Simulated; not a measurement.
TiPbO3 (cubic perovskite, Pm-3m), DFT-r²SCAN with PAW potentials, all energies at zero smearing, with the estimated change up to a 700 eV cutoff added, with one set of potentials and settings (totals compare only within such a set). Cell of 5 atoms (1 Pb, 1 Ti, 3 O): -16135.776 eV.

```
element                            reference phase  E (eV/atom)
-------  -----------------------------------------  -----------
Pb                      Fm-3m, 1 atoms in the cell  -11920.8594
Ti                     P6/mmm, 3 atoms in the cell   -2504.3896
O        C2/m, 4 atoms in the cell, spin-polarised    -566.0281
```

Formation energy per atom, worked out: (-16135.776 − 1×(-11920.8594) − 1×(-2504.3896) − 3×(-566.0281))/5 = -2.489 eV/atom (-240 kJ per mol of atoms), at 0 K, without zero-point energy or fitted corrections.

This is a known high-temperature phase of the composition, computed here at zero pressure and temperature. The cell was relaxed with r²SCAN under the symmetry of its start. At this level the phase is dynamically unstable (imaginary phonons). The run is not spin-polarised. The references are the lowest solids computed at this level, not always the standard phases (solids in place of the gases). Spin–orbit coupling is left out wherever it is not named.

Potentials: the later of the program's two PAW sets.
